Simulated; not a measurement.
Profile along the C–C line in C (space group P6/mmm)

C (space group P6/mmm)

Space group P6/mmm (No. 191); a = 2.4445 Å, b = 2.4445 Å, c = 20.0853 Å, α = 90.00°, β = 90.00°, γ = 120.00°

| atom | site | symmetry | x | y | z |
|---|---|---|---|---|---|
| C | 2c | -6m2 | 0.3333 | 0.6667 | 0.0000 |

Fields along a shortest C–C line of a (0001) plane (1.41 Å), from C to C, interpolated on the slice's grid (step about 0.2 Å). Calculation: LDA (plane waves to 420 eV, PAW, scalar-relativistic). k mesh 15×15×2. These are valence fields of a PAW run, semicore shells included where kept as valence: close to a nucleus they are smooth pseudo fields. C was relaxed with its symmetry unable to fall. The PAW data are the program's earlier set. This structure, from the Materials Project, is graphene: a single flat layer of carbon, repeated every 20.09 Å along c with vacuum between.

| distance from C (Å) | valence electron density (e/Å³) | electron localisation function |
|---|---|---|
| 0.00 | 1.55 | x |
| 0.14 | 1.68 | x |
| 0.28 | 2.00 | x |
| 0.42 | 2.13 | 0.71 |
| 0.56 | 2.12 | 0.92 |
| 0.70 | 2.07 | 0.94 |
| 0.85 | 2.12 | 0.92 |
| 0.99 | 2.18 | 0.75 |
| 1.13 | 2.00 | x |
| 1.27 | 1.69 | x |
| 1.41 | 1.51 | x |

x: too close to a nucleus for the ELF to mean much. By symmetry the two halves of the line are mirror images; the small differences between them come from the coarse grid and its interpolation.

Density on the C–C line (1.41 Å) at its midpoint: 2.07 e/Å³. ELF at that point: 0.9. ELF maximum in the middle third of the C–C line: 0.94, 0.7 Å from C.
